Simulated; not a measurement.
AlN (rock salt, Fm-3m), PBE in a plane-wave PAW code. The conduction-band minimum lies at X, with 3 equivalent valleys. Second derivatives d²E/dk² of the lowest band at one valley (eV·Å²), along Cartesian directions:

```json
[
 {"direction": "[100]", "d²E/dk²": "13.22"},
 {"direction": "[010]", "d²E/dk²": "22.98"},
 {"direction": "[001]", "d²E/dk²": "22.98"},
 {"direction": "[110]", "d²E/dk²": "18.10"},
 {"direction": "[101]", "d²E/dk²": "18.10"},
 {"direction": "[011]", "d²E/dk²": "22.93"}
]
```

Find the principal effective masses, the density-of-states mass and the conductivity mass.

Off-diagonal terms follow from H_xy = H[110] − (H_xx + H_yy)/2, and m*/mₑ = 7.620 eV·Å² over each eigenvalue: 0.33, 0.33, 0.58. One valley's DOS mass (m₁m₂m₃)^(1/3) = 0.40, conductivity mass 3/(Σ 1/mᵢ) = 0.39 mₑ.

What effective density of states Nc follows at 300 K for parabolic valleys?

Nc = 2.509e19 × 3 × (0.40)^(3/2) ≈ 1.9e19 cm⁻³.

This is a known high-pressure phase of the composition, computed here at zero pressure and temperature. The cell was relaxed with PBE under the symmetry of its start; its stability against distortions is not shown here.

Potentials: the later of the program's two PAW sets.

Edges and masses are those of Kohn–Sham bands, whose gap is no quasiparticle gap.
